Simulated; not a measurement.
Task: ScRu (CsCl type, Pm-3m) is relaxed with r²SCAN in a plane-wave PAW code. What lattice parameters of the conventional cell result?

Result: a = 3.193 Å.

The first step of the workflow began from a Materials Project structure, measured or hypothetical; the Crystallography Open Database files this formula in space group No. 221, but the cells were not matched. Its standing as an ambient phase is unchecked. The r²SCAN relaxation kept the symmetry of its start; whether a distortion lowers the energy is not shown. No spin polarisation was allowed.

Potentials: the later of the program's two PAW sets.
